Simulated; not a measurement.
ZrW2:
```yaml
crystal:
  lattice:
    - [0.00000, 3.82708, 3.82708]
    - [3.82708, 0.00000, 3.82708]
    - [3.82708, 3.82708, 0.00000]
  atoms:
    - { symbol: Zr, position: [0.25000, 0.25000, 0.25000] }
    - { symbol: Zr, position: [0.00000, 0.00000, 0.00000] }
    - { symbol: W, position: [0.62500, 0.12500, 0.62500] }
    - { symbol: W, position: [0.62500, 0.62500, 0.62500] }
    - { symbol: W, position: [0.12500, 0.62500, 0.62500] }
    - { symbol: W, position: [0.62500, 0.62500, 0.12500] }
```

Relaxed with PBE.

Question: Which orbitals make up the states near the Fermi level in DFT-PBE with PAW potentials?

Answer: Within 0.5 eV of the Fermi level: W 5d 54 %, Zr 4d 31 %, W 6s 6 %, outside the projected shells 8 %. Projections are on Löwdin-orthogonalised atomic valence shells; empty p or d shells of many metals are not among them.

Question: Tabulate the density of states.

Answer: States/eV per cell of 6 atoms, in 0.25 eV bins, energy from the Fermi level.

| E (eV) | total | W 5d | Zr 4d | W 6s |
|---|---|---|---|---|
| -7.85 | 0.04 | 0.00 | 0.00 | 0.02 |
| -7.60 | 0.20 | 0.02 | 0.00 | 0.12 |
| -7.35 | 0.31 | 0.04 | 0.00 | 0.18 |
| -7.10 | 0.41 | 0.05 | 0.00 | 0.24 |
| -6.85 | 0.52 | 0.07 | 0.00 | 0.31 |
| -6.60 | 0.65 | 0.10 | 0.01 | 0.39 |
| -6.35 | 0.85 | 0.16 | 0.02 | 0.52 |
| -6.10 | 1.20 | 0.26 | 0.04 | 0.72 |
| -5.85 | 1.15 | 0.26 | 0.05 | 0.69 |
| -5.60 | 1.05 | 0.24 | 0.06 | 0.64 |
| -5.35 | 0.96 | 0.23 | 0.08 | 0.56 |
| -5.10 | 0.90 | 0.36 | 0.07 | 0.37 |
| -4.85 | 0.82 | 0.48 | 0.05 | 0.16 |
| -4.60 | 2.15 | 1.01 | 0.25 | 0.57 |
| -4.35 | 5.11 | 1.93 | 0.77 | 1.49 |
| -4.10 | 3.21 | 2.02 | 0.46 | 0.51 |
| -3.85 | 4.97 | 3.16 | 0.66 | 0.58 |
| -3.60 | 8.29 | 5.27 | 1.14 | 0.69 |
| -3.35 | 5.55 | 3.67 | 0.75 | 0.52 |
| -3.10 | 4.90 | 3.53 | 0.60 | 0.47 |
| -2.85 | 3.71 | 2.67 | 0.55 | 0.34 |
| -2.60 | 2.99 | 2.31 | 0.39 | 0.19 |
| -2.35 | 8.64 | 6.94 | 1.09 | 0.37 |
| -2.10 | 10.83 | 8.78 | 1.24 | 0.40 |
| -1.85 | 7.02 | 5.60 | 0.84 | 0.27 |
| -1.60 | 7.62 | 5.55 | 1.35 | 0.35 |
| -1.35 | 8.44 | 5.72 | 1.94 | 0.33 |
| -1.10 | 11.38 | 6.80 | 3.24 | 0.53 |
| -0.85 | 10.21 | 5.40 | 3.44 | 0.50 |
| -0.60 | 7.65 | 3.63 | 2.83 | 0.41 |
| -0.35 | 3.39 | 1.51 | 1.24 | 0.21 |
| -0.10 | 3.05 | 1.65 | 0.94 | 0.16 |
| 0.15 | 2.42 | 1.48 | 0.61 | 0.15 |
| 0.40 | 2.65 | 1.61 | 0.68 | 0.16 |
| 0.65 | 3.33 | 1.93 | 1.01 | 0.14 |
| 0.90 | 4.71 | 2.57 | 1.78 | 0.10 |
| 1.15 | 10.87 | 5.62 | 4.34 | 0.21 |
| 1.40 | 5.59 | 2.88 | 2.19 | 0.10 |
| 1.65 | 5.30 | 2.67 | 2.27 | 0.07 |
| 1.90 | 2.88 | 1.35 | 1.27 | 0.05 |
| 2.15 | 2.23 | 1.14 | 0.90 | 0.03 |
| 2.40 | 5.97 | 4.57 | 1.14 | 0.04 |
| 2.65 | 8.10 | 5.79 | 1.91 | 0.08 |
| 2.90 | 6.43 | 4.29 | 1.88 | 0.04 |
| 3.15 | 8.96 | 5.99 | 2.52 | 0.09 |
| 3.40 | 7.82 | 4.67 | 2.64 | 0.10 |
| 3.65 | 4.60 | 2.39 | 1.69 | 0.10 |

Space group Fd-3m (cubic Laves (MgCu2 type)). The workflow started from a Materials Project entry (that database holds measured and hypothetical structures alike); the Crystallography Open Database files this formula in space group No. 227, but the cells were not matched. Its standing as an ambient phase is unchecked. The PBE relaxation kept the symmetry of its start; its stability against distortions is not shown here. The run is not spin-polarised. Scalar-relativistic: spin–orbit coupling is off unless named, which matters more the heavier the elements.

Potentials: the later of the program's two PAW sets.
